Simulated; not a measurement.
# SiB: a first pass over candidate cells

Theory: DFT PBE, scalar-relativistic, plane waves, PAW. The screen uses 420 eV, coarse Γ-centred meshes (up to 0.6 Å⁻¹ on the start cell), Gaussian smearing of 0.2 eV, tolerances of 0.08 eV/Å and 0.8 GPa and 16 steps at most, with the symmetry of each start kept. No spin polarisation. Energies are free energies per atom, good to about 0.1 eV/atom between metallic cells, end volumes are rough, and groups of ends are read at 0.1 Å.

The candidates are structure types from databases with the species swapped, cells proposed by chemical analogy and random cells on Wyckoff sites, with guessed sizes.

```
 #                       made from                sites  V start (Å³/atom)
 1               CoSi cell (P2_13)          Si 4a; B 4a                9.4
 2            random sites (P-4m2)  Si 1c, 2g; B 2g, 1d               13.6
 3                MgNi cell (R-3m)      Si 3a, 6c; B 9d               12.1
 4             BMo cell (I4_1/amd)          Si 8e; B 8e                9.3
 5           random sites (P6_3mc)          Si 2a; B 2b               13.6
 6               TbSb cell (Fm-3m)          Si 4a; B 4b               12.0
 7               MgAl cell (P-6m2)          Si 1a; B 1f               13.2
 8           random sites (I4/mmm)          Si 2a; B 2b               11.4
 9           random sites (P4/mmm)          Si 1d; B 1b               11.1
10              random sites (R3m)  Si 3a, 3a; B 3a, 3a               11.7
11      proposed by analogy (Pnma)          Si 4c; B 4c               10.9
12            random sites (Fm-3m)          Si 4b; B 4a               11.7
13               InSe cell (P-6m2)  Si 2g, 2h; B 2i, 2h               13.6
14             random sites (R-3m)          Si 3a; B 3b               14.1
15                BIr cell (P-6m2)          Si 1a; B 1d               11.3
16                 LiC cell (Immm)          Si 4g; B 4j               11.4
17             random sites (Cmmm)          Si 4g; B 4e               14.2
18               HfTc cell (Pm-3m)          Si 1a; B 1b               10.9
19             random sites (Cmmm)  Si 4f, 2d; B 2c, 4h               11.3
20     proposed by analogy (P-6m2)          Si 2i; B 2h               10.9
21             random sites (P4mm)          Si 1b; B 1b               13.4
22            random sites (P-4m2)      Si 2f, 2g; B 4j               10.9
23                GdNi cell (Cmcm)          Si 4c; B 4c               12.4
24           random sites (P6/mmm)          Si 1a; B 1b               12.4
25              SiGe cell (P6_3mc)          Si 2b; B 2b               14.1
26               HgI cell (I4/mmm)          Si 4e; B 4e               11.1
27      proposed by analogy (Cmcm)          Si 4c; B 4c               10.9
28             random sites (I4mm)          Si 2a; B 2a               10.9
29  proposed by analogy (P6_3/mmc)          Si 2a; B 2c               10.9
30             random sites (P6mm)          Si 1a; B 1a               13.6
31              MnPd cell (P4/mmm)          Si 1d; B 1a               12.2
32               random sites (Cm)      Si 4b; B 2a, 2a               13.1
33                SnBi cell (Cmmm)          Si 2a; B 2c               11.7
34           random sites (P4/mmm)          Si 1c; B 1d               12.3
35             random sites (Pmmn)          Si 2a; B 2a               14.2
36             random sites (Fmmm)          Si 8h; B 8i               13.5
```

**Question.** Rank the ends, and say which starts fall together.

**Answer.** The lowest end, though stopped early, has space group P-6m2 (No. 187) and 13.3 Å³/atom; only candidate 13 reaches it. The lowest start before relaxing, candidate 25, ends close behind. 2 other ends lie within 0.1 eV/atom of it, so the top isn't resolved yet.

```csv
#,E start (eV/atom),E end (eV/atom),end group,V end (Å³/atom),finished,same end as
13,1.00,0.00,P-6m2,13.3,stopped early,-
20,0.30,0.03,P-6m2,13.0,yes,-
25,0.10,0.05,P6_3mc,12.8,yes,-
26,1.28,0.12,I4/mmm,10.1,yes,-
11,0.53,0.18,Cmcm,10.1,yes,-
1,0.80,0.21,Fm-3m,10.3,yes,-
8,1.04,0.22,Fm-3m,10.1,yes,1
28,0.75,0.22,Fm-3m,10.1,yes,1
14,1.10,0.23,Fm-3m,10.1,yes,1
32,1.53,0.23,Amm2,12.1,stopped early,-
6,0.37,0.24,Fm-3m,10.1,yes,1
12,0.34,0.24,Fm-3m,10.0,yes,1
5,0.98,0.26,P6_3/mmc,13.9,yes,-
29,0.33,0.32,P6_3/mmc,10.5,yes,-
4,0.51,0.36,I4_1/amd,10.6,yes,-
15,0.52,0.39,P-6m2,10.9,yes,-
27,0.50,0.40,Cmcm,10.0,yes,-
23,0.74,0.40,Cmcm,10.0,yes,27
16,8.59,0.45,Immm,10.3,yes,-
7,1.21,0.45,P-6m2,10.8,stopped early,-
22,3.64,0.46,P-4m2,12.1,stopped early,-
36,0.93,0.49,P4/mmm,11.0,yes,-
9,0.83,0.49,P4/mmm,10.9,yes,36
10,1.30,0.57,R-3m,12.5,yes,-
2,2.94,0.60,P-4m2,11.5,yes,-
19,4.05,0.60,Cmmm,12.5,stopped early,-
33,1.11,0.62,Cmmm,10.7,yes,-
3,1.03,0.66,R-3m,11.2,yes,-
24,0.93,0.75,P6/mmm,11.3,yes,-
30,1.26,0.75,P6/mmm,11.3,yes,24
17,2.01,0.76,P4/mmm,11.9,yes,-
34,2.47,0.77,P4/mmm,12.0,yes,17
35,0.90,0.77,Cmmm,12.0,yes,17
31,1.00,0.79,P4/mmm,9.9,yes,-
21,1.05,0.81,P4/mmm,11.9,yes,-
18,0.89,0.87,Pm-3m,10.2,yes,-
```

Energies count from the lowest end; groups are read at 0.1 Å. Cells stopped early, at the step cap or the time limit, are upper bounds. Ends are matched loosely, so a merged end can be a slightly distorted copy, and ends listed apart can be strained forms of one structure.

The runs shown took about 9.5 CPU minutes on Intel(R) Xeon(R) Platinum 8375C CPU @ 2.90GHz (Ice Lake), a shared host. Some candidate types were left out of the draw beforehand, so a known form may be missing.
